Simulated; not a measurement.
An input:

Input:
```yaml
crystal:
  lattice:
    - [2.0930646515, -5.5998313584, 0.0]
    - [2.0930646515, 5.5998313584, 0.0]
    - [0.0, 0.0, 4.4525183287]
  atoms:
    - { symbol: Ca, position: [0.1452820541, 0.8547179459, 0.75] }
    - { symbol: Ca, position: [0.8547179459, 0.1452820541, 0.25] }
    - { symbol: Zn, position: [0.4397815321, 0.5602184679, 0.75] }
    - { symbol: Zn, position: [0.5602184679, 0.4397815321, 0.25] }
kpoints:
  mp_grid: { grid: [11, 11, 9] }
hamiltonian:
  xc: r2scan
  pseudopotentials: { kind: paw }
scf:
  occupations: { method: gaussian, width: 0.1 }
relax:
  f_tol: 0.01
  max_steps: 60
  cell: { stress_tol: 0.008 }
output: { eigenvalues: true }
```

Problem. How many symmetry operations and irreducible k-points will the run report?

Solution. 8 operations, 180 of 1089 k-points.

Problem. With a cutoff of 500 eV, how many plane waves at Γ?

Solution. 2667.

It took very roughly 8 core-minutes on shared server cores.

Space group Cmcm. The workflow started from a Materials Project entry (that database holds measured and hypothetical structures alike); the Crystallography Open Database copy checked does not list it. Whether it is the stable phase at ambient conditions was not checked. Symmetry was held in the r²SCAN relaxation; whether a distortion lowers the energy is not shown.

Potentials: the later of the program's two PAW sets.

The program is a plane-wave DFT code.
